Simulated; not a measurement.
Rb$_{2}$NbF$_{6}$ in space group P-3m1 (No. 164; Rb on 2d, Nb on 1a, F on 6i) under volume change, r²SCAN in a plane-wave PAW code, shape and atoms relaxed at each volume.

```csv
V (Å³/atom),E − E(relaxed) (meV/atom),P (GPa),gap on the k-mesh (eV)
15.304,(withheld),(withheld),(withheld)
15.809,6.5,2.23,0.74
16.313,1.5,0.98,0.76
16.818,0.0,-0.01,0.78
17.322,1.4,-0.83,0.80
17.827,(withheld),(withheld),(withheld)
18.331,10.4,-1.96,0.83
```

Problem. Fill in the missing entries.

Solution. 
- 15.304, E − E(relaxed) (meV/atom): 15.8
- 15.304, P (GPa): 3.77
- 15.304, gap on the k-mesh (eV): 0.71
- 17.827, E − E(relaxed) (meV/atom): 5.0
- 17.827, P (GPa): -1.48
- 17.827, gap on the k-mesh (eV): 0.82

Problem. What does a third-order Birch–Murnaghan fit give for V₀, B₀ and B′?

Solution. V₀ = 16.81 Å³/atom, B₀ = 30.0 GPa, B′ = 6.4.

Problem. How does the gap respond to pressure near equilibrium?

Solution. dE_g/d ln V ≈ 0.7 eV, so dE_g/dP = −(dE_g/d ln V)/B₀ ≈ -23 meV/GPa (for the gap sampled on this mesh).

The workflow started from a Materials Project entry (that database holds measured and hypothetical structures alike); the Crystallography Open Database files this formula in space group No. 164, but the cells were not matched. Its standing as an ambient phase is unchecked. The cell was relaxed with r²SCAN under the symmetry of its start; whether a distortion lowers the energy is not shown. Spin order of the final state: ferromagnetic, chosen from 4 collinear starts compared on coarse meshes (ties went to the first, and starts can fall back to one state), not a proven ground state. Other orbital occupations within this spin state were not tried. No Hubbard U is applied. Spin–orbit coupling is left out wherever it is not named.

Potentials: the later of the program's two PAW sets.
